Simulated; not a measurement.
Relaxed-ion elastic tensor of BAs in space group P6_222 (No. 180; B on 3d, As on 3c) in GPa (Voigt order), DFT-PBEsol with PAW potentials; density 5.67 g/cm³, 12.56 Å³ per atom.

```
 335  39.8  65.6   0.0   0.0   0.0
39.8   335  65.6   0.0   0.0   0.0
65.6  65.6   313   0.0   0.0   0.0
 0.0   0.0   0.0   169   0.0   0.0
 0.0   0.0   0.0   0.0   169   0.0
 0.0   0.0   0.0   0.0   0.0   148
```

Problem. Is the crystal mechanically stable?

Solution. Yes: the smallest eigenvalue of C is 148 GPa.

Problem. Work out the Voigt, Reuss and Hill averages.

Solution. K_V = 147, K_R = 147, K_H = 147; G_V = 151, G_R = 149, G_H = 150 GPa.

Problem. Give Young's modulus, Poisson's ratio, Pugh's ratio and the universal anisotropy index.

Solution. E = 9KG/(3K + G) = 336 GPa; ν = 0.12; K/G = 0.98 (brittle by the Pugh limit of 1.75); A_U = 5G_V/G_R + K_V/K_R − 6 = 0.07.

Problem. Estimate the sound speeds and the Debye temperature.

Solution. v_l = √((K + 4G/3)/ρ) = 7830 m/s, v_t = √(G/ρ) = 5150 m/s, mean 5640 m/s; Θ = (h/k)(3n/4πV)^(1/3) v_m = 722 K.

Problem. Solve the Christoffel equation for the three sound speeds along x, y, z.

Solution. Eigenvalues of C_ijkl n_j n_l equal ρv² (piezoelectric stiffening left out). In km/s, slowest first: x 5.10, 5.45, 7.69; y 5.10, 5.45, 7.69; z 5.45, 5.45, 7.43.

Problem. How much does each axis shrink under pressure?

Solution. Linear compressibilities β_i = Σ_j S_ij (j = 1 to 3): x 2.3, y 2.3, z 2.2 per TPa.

The start of the workflow was typed in or built on a structure type; neither database checked (COD, Materials Project) lists it. It is not the phase usual at ambient conditions (space group No. 216). The PBEsol relaxation kept the symmetry of its start; of distortions, only those at the zone centre were tested. Its formation energy is positive at this level, so the cell may be metastable or incomplete.

Potentials: the earlier of the program's two PAW sets. The files were generated under PBE; for other functionals the program regenerates the frozen cores, and for LDA and PBEsol the local potential too.
